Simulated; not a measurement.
Monolayer W2CCl2 (M2XT2 MXene (hcp sites)-type, P-3m1 in the vacuum cell, 5 atoms) under equal strain ε along x and y, atoms relaxed, DFT-r²SCAN+D4 with PAW potentials. Strained cells keep size and symmetry, so buckling is not allowed; words on stability below refer to the unstrained layer.

```tsv
ε (%)	tension xx (N/m)
-4	-16.17
-2	-7.58
0	-0.01
2	?
4	10.50
```

Problem. Fit the shown tensions and predict the withheld one.

Solution. A parabola gives σ = -0.10 + 334.1ε + (-1721)ε² N/m, whose slope estimates C11 + C12. At ε = 0.02 that is 5.89 N/m. The run itself gave 5.71 N/m.

The layer was typed in or built on a layer type; whether it exists free-standing was not checked. The r²SCAN+D4 relaxation kept the symmetry of its start; its stability against distortions is not shown here. No spin polarisation was allowed. Scalar-relativistic: spin–orbit coupling is off unless named, which matters more the heavier the elements.

Potentials: the later of the program's two PAW sets.
